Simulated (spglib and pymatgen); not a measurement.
An unreduced description of a crystal follows.

```yaml
crystal:
  lattice:
    - [0.00000, 0.00000, 8.20590]
    - [4.79854, 0.00000, 8.20590]
    - [2.39927, 4.15566, 0.00000]
  atoms:
    - { symbol: Ba, position: [0.29707, 0.27335, 0.82408] }
    - { symbol: Mg, position: [0.34040, 0.60668, 0.15741] }
    - { symbol: Mg, position: [0.25375, 0.94002, 0.49075] }
    - { symbol: Sb, position: [0.89990, 0.94002, 0.49075] }
    - { symbol: Sb, position: [0.69425, 0.60668, 0.15741] }
```

### Question
What is the symmetry of this crystal? Give space group, standard cell and sites.

### Answer
Trigonal, point group -3m, Pearson symbol hP5; the primitive cell holds 5 atoms. Sites, in one of the equivalent choices of origin:

Space group P-3m1 (No. 164); a = b = 4.799 Å, c = 8.206 Å, α = β = 90.00°, γ = 120.00°

```json
[
 {"atom": "Ba", "site": "1a", "symmetry": "-3m.", "x": "0.0000", "y": "0.0000", "z": "0.0000"},
 {"atom": "Mg", "site": "2d", "symmetry": "3m.", "x": "0.6667", "y": "0.3333", "z": "0.3767"},
 {"atom": "Sb", "site": "2d", "symmetry": "3m.", "x": "0.3333", "y": "0.6667", "z": "0.2695"}
]
```

The structure is the DFT-relaxed one (GGA, GGA+U or r2SCAN) of Materials Project entry mp-9567. Worked out with spglib and pymatgen to 0.01 Å.
